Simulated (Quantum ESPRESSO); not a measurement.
MgScAlH₈ (changed cell): field gradients at the nuclei

```
AlMgScH8
1.0
    5.37089     0.00000     0.00000
   -2.68544     4.65132     0.00000
    0.00000     0.00000     6.30033
Mg Sc Al H
1 1 1 8
Cartesian
  0.00000   0.00000   0.06561
  0.00000   3.10088   4.35212
  2.68544   1.55044   1.79951
  4.00876   0.78642   1.22760
 -1.41585   3.91832   5.22069
  2.68544   3.07848   1.22760
  0.00000   1.46600   5.22069
  1.36212   0.78642   1.22760
  1.41585   3.91832   5.22069
  0.00000   3.10088   2.49713
  2.68544   1.55044   3.44239
```
The cell was made here from a computed Materials Project entry: one of 2 Al replaced by Sc, cell and atoms relaxed (PBE without dispersion, pw.x of a modified build of Quantum ESPRESSO, symmetry kept). The parent is Mg(AlH4)2 in P-3m1; whether this form has been observed was not checked. The swapped cell is a model, not a known phase. Stability against distortions was not tested. The run has no spin polarisation.

Computed: field gradients by the PAW reconstruction of the field gradient on a scalar-relativistic PBE ground state (Quantum ESPRESSO, JTH datasets), 30 Ha, k-mesh 5×5×4 through Γ.

```json
[
 {"site": "Mg (atom 1)", "site symmetry": "3m", "Vzz (10²¹ V/m²)": "under 0.2", "η_Q": "–", "∣C_Q∣ (MHz)": "under 0.94 (²⁵Mg)"},
 {"site": "Sc (atom 2)", "site symmetry": "3m", "Vzz (10²¹ V/m²)": "-5.42", "η_Q": "0.00", "∣C_Q∣ (MHz)": "28.8 (⁴⁵Sc)"},
 {"site": "Al (atom 3)", "site symmetry": "3m", "Vzz (10²¹ V/m²)": "-1.05", "η_Q": "0.00", "∣C_Q∣ (MHz)": "3.72 (²⁷Al)"},
 {"site": "H1 (atoms 4, 6, 8)", "site symmetry": "m", "Vzz (10²¹ V/m²)": "1.31", "η_Q": "0.03", "∣C_Q∣ (MHz)": "0.091 (²H)"},
 {"site": "H2 (atoms 5, 7, 9)", "site symmetry": "m", "Vzz (10²¹ V/m²)": "1.08", "η_Q": "0.01", "∣C_Q∣ (MHz)": "0.074 (²H)"},
 {"site": "H3 (atom 10)", "site symmetry": "3m", "Vzz (10²¹ V/m²)": "0.51", "η_Q": "0.00", "∣C_Q∣ (MHz)": "0.035 (²H)"},
 {"site": "H4 (atom 11)", "site symmetry": "3m", "Vzz (10²¹ V/m²)": "0.83", "η_Q": "0.00", "∣C_Q∣ (MHz)": "0.058 (²H)"}
]
```

Quadrupole moments taken as inputs (sizes, barn, from the tables of PySCF and pymatgen): ²⁵Mg 0.199, ⁴⁵Sc 0.22, ²⁷Al 0.1466, ²H 0.00286.

Convention: |Vzz| is the largest principal value, η_Q = (Vxx − Vyy)/Vzz, |C_Q| = |eQVzz/h|. Cores are frozen. Against all-electron runs on small test molecules, this scheme's |Vzz| missed by −11 % on Sc, −7 % on Al, −3 to +1 % on H.
